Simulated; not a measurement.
ScRh3N:
```yaml
crystal:
  lattice:
    - [4.07655, 0.00000, 0.00000]
    - [0.00000, 4.07655, 0.00000]
    - [0.00000, 0.00000, 4.07655]
  atoms:
    - { symbol: Sc, position: [0.00000, 0.00000, 0.00000] }
    - { symbol: Rh, position: [0.00000, 0.50000, 0.50000] }
    - { symbol: Rh, position: [0.50000, 0.00000, 0.50000] }
    - { symbol: Rh, position: [0.50000, 0.50000, 0.00000] }
    - { symbol: N, position: [0.50000, 0.50000, 0.50000] }
```
The run is spin-polarised; it ends weakly ferromagnetic, with 0.74 μB per cell and about 0.2 μB on each Rh, all three parallel.

Relaxed with r²SCAN.

### Question
Which orbitals make up the states near the Fermi level in DFT-r²SCAN with PAW potentials?

### Answer
Within 0.5 eV of the Fermi level: Rh 4d 75 %, N 2p 14 %, Sc 3d 6 %. Projections are on Löwdin-orthogonalised atomic valence shells; empty p or d shells of many metals are not among them.

### Question
Tabulate the density of states.

### Answer
States/eV per cell of 5 atoms, in 0.25 eV bins, energy from the Fermi level.

| E (eV) | total | Rh 4d | Sc 3d | N 2p |
|---|---|---|---|---|
| -7.85 | 1.83 | 0.62 | 0.01 | 1.01 |
| -7.60 | 1.69 | 0.57 | 0.01 | 0.94 |
| -7.35 | 1.70 | 0.58 | 0.01 | 0.95 |
| -7.10 | 1.85 | 0.65 | 0.02 | 1.04 |
| -6.85 | 2.11 | 0.76 | 0.02 | 1.18 |
| -6.60 | 2.39 | 0.81 | 0.03 | 1.20 |
| -6.35 | 1.71 | 0.61 | 0.03 | 0.95 |
| -6.10 | 1.27 | 0.45 | 0.02 | 0.64 |
| -5.85 | 1.13 | 0.42 | 0.02 | 0.40 |
| -5.60 | 0.86 | 0.32 | 0.02 | 0.18 |
| -5.35 | 0.77 | 0.31 | 0.01 | 0.06 |
| -5.10 | 1.29 | 0.73 | 0.05 | 0.03 |
| -4.85 | 3.29 | 2.31 | 0.21 | 0.06 |
| -4.60 | 5.54 | 3.95 | 0.37 | 0.14 |
| -4.35 | 5.19 | 3.91 | 0.36 | 0.20 |
| -4.10 | 6.86 | 5.47 | 0.43 | 0.29 |
| -3.85 | 9.97 | 8.32 | 0.63 | 0.26 |
| -3.60 | 5.51 | 4.77 | 0.35 | 0.08 |
| -3.35 | 4.33 | 3.80 | 0.24 | 0.03 |
| -3.10 | 6.56 | 5.74 | 0.47 | 0.05 |
| -2.85 | 5.94 | 5.13 | 0.41 | 0.08 |
| -2.60 | 5.10 | 4.29 | 0.36 | 0.08 |
| -2.35 | 5.43 | 4.61 | 0.35 | 0.06 |
| -2.10 | 6.67 | 5.97 | 0.33 | 0.06 |
| -1.85 | 8.55 | 7.73 | 0.45 | 0.07 |
| -1.60 | 7.10 | 6.17 | 0.45 | 0.10 |
| -1.35 | 3.34 | 2.65 | 0.32 | 0.05 |
| -1.10 | 2.52 | 2.05 | 0.19 | 0.03 |
| -0.85 | 2.43 | 2.12 | 0.07 | 0.09 |
| -0.60 | 2.96 | 2.68 | 0.04 | 0.12 |
| -0.35 | 3.86 | 3.36 | 0.07 | 0.31 |
| -0.10 | 3.69 | 2.75 | 0.18 | 0.56 |
| 0.15 | 3.70 | 2.53 | 0.29 | 0.65 |
| 0.40 | 2.64 | 1.64 | 0.28 | 0.44 |
| 0.65 | 2.84 | 1.73 | 0.26 | 0.39 |
| 0.90 | 2.43 | 1.39 | 0.32 | 0.29 |
| 1.15 | 1.80 | 0.72 | 0.64 | 0.14 |
| 1.40 | 5.94 | 1.34 | 3.65 | 0.20 |
| 1.65 | 6.24 | 1.14 | 4.42 | 0.10 |
| 1.90 | 5.67 | 0.87 | 4.45 | 0.07 |
| 2.15 | 4.13 | 0.75 | 3.10 | 0.10 |
| 2.40 | 5.80 | 0.84 | 4.45 | 0.15 |
| 2.65 | 3.04 | 0.50 | 2.22 | 0.13 |
| 2.90 | 3.92 | 0.69 | 2.74 | 0.14 |
| 3.15 | 2.78 | 0.57 | 1.75 | 0.13 |
| 3.40 | 1.89 | 0.48 | 0.86 | 0.12 |
| 3.65 | 1.08 | 0.34 | 0.16 | 0.11 |
| 3.90 | 1.42 | 0.41 | 0.23 | 0.19 |
| 4.15 | 3.03 | 0.74 | 0.56 | 0.40 |
| 4.40 | 3.46 | 0.91 | 0.39 | 0.68 |
| 4.65 | 3.72 | 0.93 | 0.30 | 0.78 |

Space group Pm-3m (anti-perovskite). The start of the workflow was typed in or built on a structure type; neither database checked (COD, Materials Project) lists it. Its standing as an ambient phase is unchecked. The cell was relaxed with r²SCAN under the symmetry of its start; its stability against distortions is not shown here. The final state is ferromagnetic, the only order run, not a proven ground state. Other orbital occupations within this spin state were not tried. No Hubbard U is applied. Scalar-relativistic: spin–orbit coupling is off unless named, which matters more the heavier the elements.

Potentials: the earlier of the program's two PAW sets. The files were generated under PBE; for other functionals the program regenerates the frozen cores, and for LDA and PBEsol the local potential too.
